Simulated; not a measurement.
Frozen-phonon scan for Nb (bcc, W type)

Starting cell, Nb (bcc, W type):

```
CELL_PARAMETERS angstrom
     -3.24824     3.24824     3.24824
      1.62412    -1.62412     1.62412
      1.62412     1.62412    -1.62412
ATOMIC_POSITIONS crystal
  Nb 0.00000 0.00000 0.00000
  Nb 0.50000 0.00000 0.00000
```

The atoms are displaced by Q × the pattern below (from a DFPT mode at N = (0.5, 0.0, 0.0), largest move 1; Q in Å), at fixed cell. (q is in reciprocal vectors of the primitive cell; the cell shown is doubled to hold the pattern.)

| atom | x | y | z |
|---|---|---|---|
| Nb1 | 1.000 | 0.000 | 0.000 |
| Nb2 | -1.000 | 0.000 | 0.000 |

Level of theory: LDA (plane waves to 420 eV, PAW, scalar-relativistic). k mesh 19×19×19 (Γ-centred), Fermi-Dirac smearing 0.05 eV. E stands for the smeared free energy. Stress and pressure are positive under compression. With partly filled bands, energies and forces of such displacements shift with the k mesh and the smearing. Nb is run without spin polarisation. Nb was relaxed with its symmetry unable to fall. The relaxation of Nb began in P-1 and ended in this group. ΔE is measured from the undisplaced structure.

```csv
Q (Å),ΔE (meV/cell),−dE/dQ from forces (eV/Å),P (GPa)
-0.280,504,2.684,3.9
-0.233,383,2.515,2.4
-0.187,269,2.369,1.2
-0.140,165,2.056,0.5
-0.093,79,1.576,0.2
-0.047,21,0.883,0.0
0.000,0,0.000,-0.1
0.047,21,-0.883,0.0
0.093,79,-1.576,0.2
0.140,165,-2.056,0.5
0.187,269,-2.369,1.2
0.233,383,-2.515,2.4
0.280,504,-2.684,3.9
```

Read from the data:

```
Property                                                                                                              Value
-----------------------------------------------------------  --------------------------------------------------------------
Energy at Q = 0.280 Å                                                                                          504 meV/cell
Space group of the distorted cell                                                         Cmcm (No. 63), lowered from Im-3m
Symmetry of the curve                                                                         even: the same for both signs
Shape of the curve                                           a single well with its minimum at or next to zero displacement
Harmonic wavenumber from the curvature (finite differences)                                                        169 cm⁻¹
Wavenumber by perturbation theory (DFPT, on another k mesh)                                                        171 cm⁻¹
```

The 13 points together took around 7 core-minutes (rough).

(For displaced atoms, the force is minus the slope of the energy, and its curvature is a force constant, which sets phonon frequencies.)
